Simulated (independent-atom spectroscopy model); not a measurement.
Simulated survey. Each area is atoms × Dirac-Hartree-Slater cross section × dipole angular factor (unpolarised light) × TPP-2M mean free path, with flat transmission and tabulated elemental binding energies, so there are no chemical shifts. The TPP-2M gap parameter is set to 0, which shortens the paths if the solid is an insulator. At this photon energy non-dipole terms are ignored and TPP-2M is extrapolated. Listed are full shells bound by more than 14 eV, with kinetic energy above 150 eV and area above 1 % of the strongest (a doublet is listed only if both partners pass the cuts on binding and kinetic energy, and then whole if its stronger partner passes 1 %); Auger lines and the 2s levels of N, O and F are left out, and shallow levels are bands in real solids. Conditions: photon energy 9251.7 eV, 90° between source and analyser; density 7.284 g/cm³.

Q: Every element of the compound shows at least one peak. Which elements are present, and in what ratio?

```
binding energy (eV)  relative intensity
               21.1                 1.9
               37.5                 1.1
              103.3                 6.3
              120.5                 4.2
              169.4                 3.9
              224.6                 8.2
              243.3                 4.8
              319.2                 6.4
              573.0                 4.5
              583.4                 3.3
              820.8                19.9
              870.8                11.4
              980.4                11.7
             1003.3                 8.8
             1006.0                16.9
             1297.0                35.2
             1403.0                20.2
             1575.0                23.5
             4341.0                80.9
             4612.0                45.0
             4939.0                47.6
             6208.0               100.0
             6722.0                50.6
             7126.0                35.5
```

In this model the signal per atom, relative to the largest, is 1.00 for the peak at 6208.0, 0.809 for the peak at 4341.0.

A: NdTe. Assignments: 21.1 Nd 5p, 37.5 Nd 5s, 103.3 Te 4p, 120.5 Nd 4d, 169.4 Te 4s, 224.6 Nd 4p3/2, 243.3 Nd 4p1/2, 319.2 Nd 4s, 573.0 Te 3d5/2, 583.4 Te 3d3/2, 820.8 Te 3p3/2, 870.8 Te 3p1/2, 980.4 Nd 3d5/2, 1003.3 Nd 3d3/2, 1006.0 Te 3s, 1297.0 Nd 3p3/2, 1403.0 Nd 3p1/2, 1575.0 Nd 3s, 4341.0 Te 2p3/2, 4612.0 Te 2p1/2, 4939.0 Te 2s, 6208.0 Nd 2p3/2, 6722.0 Nd 2p1/2, 7126.0 Nd 2s. Intensity over signal per atom gives Nd 100.0/1.00 ≈ 100, Te 80.9/0.809 ≈ 100, in the ratio 1 : 1.
